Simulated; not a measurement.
The relaxed structure here is a generated cell of B: the first start was made by placing the elements on the sites of a structure type, and the end was not matched to a known phase here, so it may be hypothetical.

A relaxed structure of B. Space group Cmcm (No. 63). Level of theory: r2SCAN (plane waves to 500 eV, PAW, scalar-relativistic).

```cif
data_B8
_chemical_formula_sum 'B8'
_space_group_name_H-M_alt 'Cmcm'
_space_group_IT_number 63
_space_group_name_Hall '-C 2c 2'
_cell_length_a 1.87361
_cell_length_b 5.92038
_cell_length_c 5.04466
_cell_angle_alpha 90.000
_cell_angle_beta 90.000
_cell_angle_gamma 90.000
loop_
_atom_site_label
_atom_site_type_symbol
_atom_site_symmetry_multiplicity
_atom_site_Wyckoff_symbol
_atom_site_fract_x
_atom_site_fract_y
_atom_site_fract_z
_atom_site_occupancy
B1 B 8 f 0.00000 0.13759 0.07258 1
```
(The calculation used a cell of 4 atoms; values per cell refer to that cell.)

```yaml
volume_per_atom: 6.99 Å³
band_gap: no gap (metallic)
Density of states at the Fermi level: about 0.14 states/eV/atom (0.05 eV Fermi–Dirac broadening, 26×26×9 k-mesh)
shortest_distances: B–B 1.78 Å
k-mesh: 26×26×9
```

Band energies at high-symmetry points (eV from the Fermi level; labels of this space group; no spin-orbit coupling), from −5 eV up to 3.1 eV:

```
point                            energies
-----  ----------------------------------
Γ                        -2.54 -0.98 2.30
Y                                       –
C0     -4.44 -4.27 -3.91 -0.61 -0.44 0.12
Σ0     -4.44 -4.27 -3.91 -0.61 -0.44 0.12
Z                             -3.99 -3.99
A0                  -2.97 -2.97 1.33 1.33
E0                  -2.97 -2.97 1.33 1.33
T                             -4.58 -4.58
```

No spin polarisation in the result.

The run could not lose the symmetry of its start: the end is stationary, and may be a saddle point rather than a minimum.

It was reached from a disturbed copy of a Cmmm (No. 65) cell, against which it lies -0.22 eV/atom.
